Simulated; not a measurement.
Input:

Input:
```yaml
crystal:
  lattice:
    - [4.1355862011, 0.0, 0.0]
    - [-2.0677931006, 3.5815227097, 0.0]
    - [0.0, 0.0, 6.773135]
  atoms:
    - { symbol: Cd, position: [0.6666666667, 0.3333333333, 0.0] }
    - { symbol: Cd, position: [0.3333333333, 0.6666666667, 0.5] }
    - { symbol: S, position: [0.6666666667, 0.3333333333, 0.6252] }
    - { symbol: S, position: [0.3333333333, 0.6666666667, 0.1252] }
kpoints:
  mp_grid: { grid: [7, 7, 4] }
basis: { xc_grid: 2 }
hamiltonian:
  xc: pbe
  pseudopotentials: { kind: paw }
scf:
  occupations: { method: gaussian, width: 0.05 }
relax:
  f_tol: 0.02
  max_steps: 150
  cell: {}
output: { eigenvalues: true }
```

Output (shortened):

```
Pseudopotential: Cd, paw, valence charge 20
Pseudopotential: S, paw, valence charge 6
Functional definition: PBE
Crystal: 4 atoms, lattice volume = 100.322 Å³
Basis set: ecut = 420 eV, 1967 PW (Γ), exchange–correlation on 60×60×96 points (8 copies of the dense FFT grid, shifted against one another)
Bands: 32, of which v1, the nominal top of the filled ones, is band 26 counted from 1 (25 counted from 0)
Symmetry: 12 space group operations
Space group: P63mc (ITA 186), of the structure as read, at distance tolerance 4.6e-5 Å
k-points: 24 of 196 (time reversal used)
SCF iter   1: F=—  HF=-18315.634579 eV  |F-HF|=—  |Δ(HF+E_count)|=         —  Δρ=6.12e-4  dr2=4.42e-4  ethr=1.77e-3  ⟨swp⟩=6.0  Hψ=3047  notcnv=0
preconditioner: auto → Resta (q_TF=auto, 2.445 Å⁻¹)
SCF iter   2: F=—  HF=-18315.636160 eV  |F-HF|=—  |Δ(HF+E_count)|=   1.58e-3  Δρ=3.09e-4  dr2=1.16e-4  ethr=8.50e-7  ⟨swp⟩=2.9  Hψ=1637  notcnv=0
SCF iter   3: F=—  HF=-18315.636222 eV  |F-HF|=—  |Δ(HF+E_count)|=   6.25e-5  Δρ=1.13e-4  dr2=1.07e-5  ethr=2.23e-7  ⟨swp⟩=2.0  Hψ=1159  notcnv=0
SCF iter   4: F=—  HF=-18315.636318 eV  |F-HF|=—  |Δ(HF+E_count)|=   9.53e-5  Δρ=4.36e-5  dr2=1.85e-6  ethr=2.07e-8  ⟨swp⟩=2.0  Hψ=1161  notcnv=0
SCF iter   5: F=—  HF=-18315.636321 eV  |F-HF|=—  |Δ(HF+E_count)|=   3.63e-6  Δρ=9.91e-6  dr2=1.18e-7  ethr=3.55e-9  ⟨swp⟩=2.0  Hψ=1161  notcnv=0
SCF iter   6: F=-18315.636322 eV  HF=-18315.636322 eV  |F-HF|=8.00e-9  |Δ(HF+E_count)|=   1.86e-7  Δρ=3.20e-6  dr2=1.43e-8  ethr=1.92e-10  ⟨swp⟩=7.1  Hψ=3267  notcnv=0
SCF 1 converged in 6 iterations: F = -18315.636322 eV  dr2 = 1.43e-8
relax step   1: F+E_penalty+E_count = -18315.63632155 eV  Δ(F+E_penalty+E_count) = +0.000e0 eV  max|allowed force component| = 5.734e-3 eV/Å  Δτ_max = 0.0000 Å  P = +2.165 GPa  Ω = 100.322 Å³  (6 SCF iters, dr2 threshold 1.00e-7 eV, accepted)
Crystal: 4 atoms, lattice volume = 104.165 Å³
Basis set: ecut = 420 eV, 1985 PW (Γ), exchange–correlation on 60×60×96 points (8 copies of the dense FFT grid, shifted against one another)
iter 1 solved again at ethr=2.93e-6 eV; its pass at ethr=3.10e-3 eV (dr2=1.52e-3 eV) is discarded
SCF iter   1: F=—  HF=-18315.661033 eV  |F-HF|=—  |Δ(HF+E_count)|=         —  Δρ=1.08e-3  dr2=1.58e-3  ethr=2.93e-6  ⟨swp⟩=2.8  Hψ=4025  notcnv=0
preconditioner: auto → Resta (q_TF=auto, 2.430 Å⁻¹)
SCF iter   2: F=—  HF=-18315.660738 eV  |F-HF|=—  |Δ(HF+E_count)|=   2.95e-4  Δρ=5.25e-4  dr2=4.36e-4  ethr=2.93e-6  ⟨swp⟩=2.0  Hψ=873  notcnv=0
SCF iter   3: F=—  HF=-18315.660735 eV  |F-HF|=—  |Δ(HF+E_count)|=   2.72e-6  Δρ=1.99e-4  dr2=5.95e-5  ethr=8.38e-7  ⟨swp⟩=2.0  Hψ=882  notcnv=0
SCF iter   4: F=—  HF=-18315.660807 eV  |F-HF|=—  |Δ(HF+E_count)|=   7.15e-5  Δρ=8.55e-5  dr2=7.99e-6  ethr=1.14e-7  ⟨swp⟩=2.0  Hψ=1154  notcnv=0
SCF iter   5: F=—  HF=-18315.660814 eV  |F-HF|=—  |Δ(HF+E_count)|=   6.94e-6  Δρ=2.42e-5  dr2=5.92e-7  ethr=1.54e-8  ⟨swp⟩=2.1  Hψ=1170  notcnv=0
SCF iter   6: F=-18315.660816 eV  HF=-18315.660816 eV  |F-HF|=1.28e-7  |Δ(HF+E_count)|=   2.26e-6  Δρ=5.31e-6  dr2=3.58e-8  ethr=7.69e-10  ⟨swp⟩=6.1  Hψ=3186  notcnv=0
SCF 2 converged in 6 iterations: F = -18315.660816 eV  dr2 = 3.58e-8
relax step   2: F+E_penalty+E_count = -18315.66081615 eV  Δ(F+E_penalty+E_count) = -2.449e-2 eV  max|allowed force component| = 9.120e-3 eV/Å  Δτ_max = 0.0033 Å  P = -0.007 GPa  Ω = 104.165 Å³  energy of the carried Pulay correction = -8.499e-4 eV  (6 SCF …
Crystal: 4 atoms, lattice volume = 104.165 Å³
iter 1 solved again at ethr=1.17e-7 eV; its pass at ethr=3.10e-3 eV (dr2=6.10e-5 eV) is discarded
SCF iter   1: F=—  HF=-18315.661554 eV  |F-HF|=—  |Δ(HF+E_count)|=         —  Δρ=7.35e-5  dr2=9.84e-7  ethr=1.17e-7  ⟨swp⟩=3.0  Hψ=5083  notcnv=0
preconditioner: auto → Resta (q_TF=auto, 2.430 Å⁻¹)
SCF iter   2: F=—  HF=-18315.661598 eV  |F-HF|=—  |Δ(HF+E_count)|=   4.45e-5  Δρ=3.45e-5  dr2=2.74e-7  ethr=1.89e-9  ⟨swp⟩=2.0  Hψ=1320  notcnv=0
SCF iter   3: F=—  HF=-18315.661599 eV  |F-HF|=—  |Δ(HF+E_count)|=   4.96e-7  Δρ=8.97e-6  dr2=1.96e-8  ethr=5.26e-10  ⟨swp⟩=3.0  Hψ=1231  notcnv=0
SCF iter   4: F=—  HF=-18315.661599 eV  |F-HF|=—  |Δ(HF+E_count)|=   4.31e-8  Δρ=1.03e-6  dr2=1.47e-9  ethr=3.76e-11  ⟨swp⟩=2.0  Hψ=1133  notcnv=0
SCF iter   5: F=—  HF=-18315.661599 eV  |F-HF|=—  |Δ(HF+E_count)|=   5.60e-9  Δρ=3.37e-7  dr2=2.45e-10  ethr=2.83e-12  ⟨swp⟩=2.0  Hψ=1160  notcnv=0
SCF iter   6: F=-18315.661599 eV  HF=-18315.661599 eV  |F-HF|=1.46e-11  |Δ(HF+E_count)|=  8.69e-10  Δρ=1.27e-7  dr2=2.03e-11  ethr=1.00e-12  ⟨swp⟩=3.0  Hψ=2854  notcnv=0
SCF 3 converged in 6 iterations: F = -18315.661599 eV  dr2 = 2.03e-11
relax step   3: F+E_penalty+E_count = -18315.66159888 eV  Δ(F+E_penalty+E_count) = -7.827e-4 eV  max|allowed force component| = 9.129e-3 eV/Å  Δτ_max = 0.0000 Å  P = -0.012 GPa  Ω = 104.165 Å³  stress off target by 4.79e-2 GPa  SCF on the basis re-selected at …
basis re-selected at this cell: Δ(F+E_penalty+E_count) = -7.827e-4 eV, ΔP = -0.004 GPa vs the last step
the relaxation is at rest under the 12 symmetry operations that the run kept from its start: a minimum is not shown …
SCF converged after 6 iterations
Free energy (F): -18315.661599 eV
Harris-Foulkes:  -18315.661599 eV  (|F-HF|=1.46e-11)
Internal energy: -18315.661599 eV  (E = F + TS)
E sigma→0 (E₀):  -18315.661599 eV
Fermi energy:    6.799680 eV
--- Per-component energies (eV) ---
  E_band       = -1041.663718
  E_kinetic    = 1221.714585
  E_local      = -8177.776330  (includes V_loc(G=0)·N_el)
  E_nonlocal   = 124.439215
  E_hartree    = 3749.000710
  E_xc         = -546.792635
  E_vxc        = -616.857920  (∫ρ·V_xc dr)
  E_paw        = -9367.864624  (= ΣΔE_a)
  E_vpaw       = -1091.184567  (= ΣTr[D̂ρ^β])
  E_aug_tail   = 0.000030  (compensation charges beyond the density's cutoff)
  E_ewald      = -5318.382551
  E_smearing   =  0.000000  (= −TS)
  E_closure    =  0.000000  (closes the sum)
  Σ components = -18315.661599   (vs F -18315.661599, Δ=0.00e0)
  [band-id]    e_kinetic+e_local+e_nonlocal+2·e_hartree+e_vxc+e_vpaw+e_augmentation_tail = -1041.663566   (vs E_band -1041.663718, Δ=1.52e-4)
--- Forces (eV/Å), atoms counted from 1 ---
  atom   1  Cd     0.00000000     0.00000000     0.00912893
  atom   2  Cd     0.00000000     0.00000000     0.00912893
  atom   3  S      0.00000000     0.00000000    -0.00912952
  atom   4  S      0.00000000     0.00000000    -0.00912952
  max |Σ_I F_I| component: 1.19e-6 eV/Å
--- Stress (GPa, compression-positive) ---
        0.006655       0.000000       0.000000
        0.000000       0.006655       0.000000
        0.000000       0.000000      -0.047852
  P = ⅓ Tr σ = -0.0115 GPa (-0.115 kbar)
--- Band table (eV; the first three rows and the last of 24) ---
  k-point 0: bands = ["-94.9699", "-94.9699", "-56.0418", "-56.0418", "-56.0417", "-56.0417", "-56.0417", "-56.0412", "-5.8409", "-5.4525", "-1.3023", "-1.2932", "-1.2932", "-1.2181", "-1.2181", "-0.9290", "-0.9290", "-0.8501", "-0.8501", "-0.5454", "2.1379", …
  k-point 1: bands = ["-94.9699", "-94.9699", "-56.0418", "-56.0418", "-56.0417", "-56.0417", "-56.0416", "-56.0413", "-5.7828", "-5.5074", "-1.2850", "-1.2850", "-1.2570", "-1.2320", "-1.2320", "-0.9151", "-0.9151", "-0.8593", "-0.8593", "-0.7691", "2.6834", …
  k-point 2: bands = ["-94.9699", "-94.9699", "-56.0418", "-56.0418", "-56.0418", "-56.0418", "-56.0414", "-56.0414", "-5.6435", "-5.6435", "-1.2613", "-1.2613", "-1.2613", "-1.2613", "-1.0871", "-1.0871", "-0.8848", "-0.8848", "-0.8848", "-0.8848", "3.8742", …
  k-point 23: bands = ["-94.9699", "-94.9699", "-56.0421", "-56.0421", "-56.0420", "-56.0420", "-56.0414", "-56.0414", "-5.3705", "-5.3705", "-1.1390", "-1.1390", "-1.1148", "-1.1148", "-0.9449", "-0.9449", "-0.8914", "-0.8914", "-0.4431", "-0.4431", …
--- Relaxed structure (2 steps of the walk, 2 accepted, 1 SCFs on fresh bases) ---
  F+E_penalty+E_count = -18315.66159888 eV   max|allowed force component| = 9.129e-3 eV/Å   (the final SCF, on the basis selected at the relaxed cell)
  cell:  # Å, volume = 104.1646 Å³
    - [4.193519989956412, 2.927180620429888e-11, -1.4474931833420744e-17]
    - [-2.096759995003557, 3.6316948425654814, 5.5051021361201716e-18]
    - [-2.370659506439216e-17, -3.2761299331911337e-18, 6.839623181078453]
  atoms:
    - { symbol: Cd, position: [0.6666666666666666, 0.33333333333333337, 0.0004811871164228053] }
    - { symbol: Cd, position: [0.33333333333333337, 0.6666666666666666, 0.5004811871164229] }
    - { symbol: S, position: [0.6666666666666666, 0.33333333333333337, 0.6247188128835772] }
    - { symbol: S, position: [0.33333333333333337, 0.6666666666666666, 0.1247188128835772] }
```

Cost: roughly 8 core-seconds on shared cores.

Space group P6_3mc (wurtzite). The PBE relaxation kept the symmetry of its start. Scalar-relativistic: spin–orbit coupling is off unless named, which matters more the heavier the elements.

Potentials: the later of the program's two PAW sets.

The program is a plane-wave DFT code.
